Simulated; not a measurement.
Input:

Input:
```yaml
crystal:
  lattice:
    - [3.383466287, 0.0, 0.0]
    - [0.0, 3.383466287, 0.0]
    - [0.0, 0.0, 3.383466287]
  atoms:
    - { symbol: Y, position: [0.5, 0.5, 0.5] }
    - { symbol: Rh, position: [0.0, 0.0, 0.0] }
kpoints:
  mp_grid: { grid: [12, 12, 12] }
  band_path:
    path:
      - [[0.0, 0.0, 0.0], [0.0, 0.5, 0.0], [0.5, 0.5, 0.0], [0.0, 0.0, 0.0], [0.5, 0.5, 0.5], [0.0, 0.5, 0.0]]  # Γ-X-M-Γ-R-X
      - [[0.5, 0.5, 0.5], [0.5, 0.5, 0.0]]  # R-M
    npoints: 18
basis: { xc_grid: 2 }
hamiltonian:
  xc: pbesol
  pseudopotentials: { kind: paw }
scf:
  n_extra_bands: 8
  convergence: { dr2_threshold: 0.0000000001 }
  occupations: { method: gaussian, width: 0.1 }
checkpoint: { write: metal.run }
output:
  forces: true
  stress: true
  eigenvalues: true
  cutoff_correction: 700 eV
  dos:
    e_range: [-15.0, 12.0]
    de: 0.05
    nscf_kmesh: { grid: [18, 18, 18] }
    projected: { site_lists: { cell: [Rh, Y] } }
```

Output (shortened):

```
Pseudopotential: Y, paw, valence charge 11
Pseudopotential: Rh, paw, valence charge 17
Functional definition: PBEsol
Crystal: 2 atoms, lattice volume = 38.733 Å³
Basis set: ecut = 420 eV, 739 PW (Γ), exchange–correlation on 48×48×48 points (8 copies of the dense FFT grid, shifted against one another)
Bands: 22, of which v1, the nominal top of the filled ones, is band 14 counted from 1 (13 counted from 0)
Symmetry: 48 space group operations
Space group: Pm-3m (ITA 221), of the structure as read, at distance tolerance 3.4e-5 Å
k-points: 84 of 1728
SCF iter   1: F=—  HF=-10135.432914 eV  |F-HF|=—  |Δ(HF+E_count)|=         —  Δρ=1.16e-2  dr2=7.45e-2  ethr=1.77e-3  ⟨swp⟩=5.0  Hψ=7650  notcnv=0  defer=37
preconditioner: auto → none
SCF iter   2: F=—  HF=-10135.428276 eV  |F-HF|=—  |Δ(HF+E_count)|=   4.64e-3  Δρ=7.13e-3  dr2=3.21e-2  ethr=2.66e-4  ⟨swp⟩=1.0  Hψ=2520  notcnv=0  defer=45
SCF iter   3: F=—  HF=-10135.424231 eV  |F-HF|=—  |Δ(HF+E_count)|=   4.04e-3  Δρ=1.17e-3  dr2=6.84e-4  ethr=1.15e-4  ⟨swp⟩=1.0  Hψ=1670  notcnv=0  defer=45
SCF iter   4: F=—  HF=-10135.424177 eV  |F-HF|=—  |Δ(HF+E_count)|=   5.49e-5  Δρ=2.07e-4  dr2=1.06e-5  ethr=2.44e-6  ⟨swp⟩=2.0  Hψ=1937  notcnv=0  defer=45
SCF iter   5: F=—  HF=-10135.424190 eV  |F-HF|=—  |Δ(HF+E_count)|=   1.33e-5  Δρ=1.93e-5  dr2=5.15e-8  ethr=3.77e-8  ⟨swp⟩=2.7  Hψ=2666  notcnv=0  defer=45
SCF iter   6: F=—  HF=-10135.424192 eV  |F-HF|=—  |Δ(HF+E_count)|=   1.72e-6  Δρ=2.91e-6  dr2=2.67e-9  ethr=1.84e-10  ⟨swp⟩=2.2  Hψ=2739  notcnv=0  defer=45
SCF iter   7: F=-10135.424192 eV  HF=-10135.424192 eV  |F-HF|=3.64e-12  |Δ(HF+E_count)|=  1.16e-10  Δρ=2.51e-7  dr2=7.82e-12  ethr=1.00e-12  ⟨swp⟩=6.6  Hψ=8506  notcnv=0
SCF 1 converged in 7 iterations: F = -10135.424192 eV  dr2 = 7.82e-12
NSCF: frozen V_eff on 110 k-points
NSCF: frozen V_eff on 220 k-points
SCF converged after 7 iterations
Free energy (F): -10135.424192 eV
Harris-Foulkes:  -10135.424192 eV  (|F-HF|=3.64e-12)
Internal energy: -10135.417362 eV  (E = F + TS)
E sigma→0 (E₀):  -10135.420777 eV
Entropy (-TS):   -0.006830 eV (-3.415 meV/atom)
Estimated correction to a cutoff of 700 eV: -0.002243 eV
Fermi energy:    15.885594 eV
--- Per-component energies (eV) ---
  E_band       = -232.053622
  E_kinetic    = 882.979770
  E_local      = -2528.047469  (includes V_loc(G=0)·N_el)
  E_nonlocal   = 411.034753
  E_hartree    = 904.559665
  E_xc         = -393.811665
  E_vxc        = -478.090053  (∫ρ·V_xc dr)
  E_paw        = -6298.918253  (= ΣΔE_a)
  E_vpaw       = -329.050856  (= ΣTr[D̂ρ^β])
  E_aug_tail   = 0.000865  (compensation charges beyond the density's cutoff)
  E_ewald      = -3113.640000
  E_core_change = 0.424972  (= ΣΔE_core)
  E_smearing   = -0.006830  (= −TS)
  E_closure    = 0.000000  (closes the sum)
  Σ components = -10135.424192   (vs F -10135.424192, Δ=0.00e0)
  [band-id]    e_kinetic+e_local+e_nonlocal+2·e_hartree+e_vxc+e_vpaw+e_augmentation_tail = -232.053661   (vs E_band -232.053622, Δ=-3.93e-5)
--- Forces (eV/Å), atoms counted from 1 ---
  atom   1  Y      0.00000000     0.00000000     0.00000000
  atom   2  Rh     0.00000000     0.00000000     0.00000000
  max |Σ_I F_I| component: 0.0 eV/Å
--- Stress (GPa, compression-positive) ---
       -0.000531       0.000000       0.000000
        0.000000      -0.000531       0.000000
        0.000000       0.000000      -0.000531
  P = ⅓ Tr σ = -0.0005 GPa (-0.005 kbar)
--- Band table (eV; the first three rows and the last of 84) ---
  k-point 0: bands = ["-62.0873", "-30.0206", "-30.0206", "-30.0206", "-26.0718", "-5.9091", "-5.9091", "-5.9091", "9.9204", "11.8583", "11.8583", "14.1767", "14.1767", "14.1767", "18.1398", "18.1398", "21.9542", "21.9542", "21.9542", "23.9419", "23.9419", "23.9419"]
  k-point 1: bands = ["-62.0872", "-30.0234", "-30.0204", "-30.0204", "-26.0676", "-5.9522", "-5.9070", "-5.9070", "10.0577", "11.9099", "11.9512", "14.1635", "14.1635", "14.1981", "18.0254", "18.1799", "21.3406", "21.3406", "21.8935", "23.5691", "24.6707", "24.6707"]
  k-point 2: bands = ["-62.0869", "-30.0311", "-30.0198", "-30.0198", "-26.0562", "-6.0679", "-5.9012", "-5.9012", "10.4531", "12.0595", "12.2079", "14.1301", "14.1301", "14.2579", "17.7079", "18.2374", "20.3658", "20.3658", "21.7284", "22.7778", "25.9904", "25.9904"]
  k-point 83: bands = ["-62.0827", "-30.0472", "-30.0472", "-30.0472", "-25.9301", "-6.3616", "-6.3616", "-6.3616", "13.4294", "13.4294", "13.4294", "14.8186", "14.8186", "14.8186", "15.2402", "15.2402", "20.9421", "22.9192", "22.9192", "25.1494", "25.1494", "25.1494"]
```

Cost: about 9 core-seconds (a rough figure) on shared cores.

The workflow started from a Materials Project entry (that database holds measured and hypothetical structures alike); the Crystallography Open Database files this formula in space group No. 221, but the cells were not matched. Its standing as an ambient phase is unchecked. The cell was relaxed with PBEsol under the symmetry of its start; of distortions, only those at the zone centre were tested. No spin polarisation was allowed. Scalar-relativistic: spin–orbit coupling is off unless named, which matters more the heavier the elements.

Potentials: the later of the program's two PAW sets.

The program is a plane-wave DFT code.
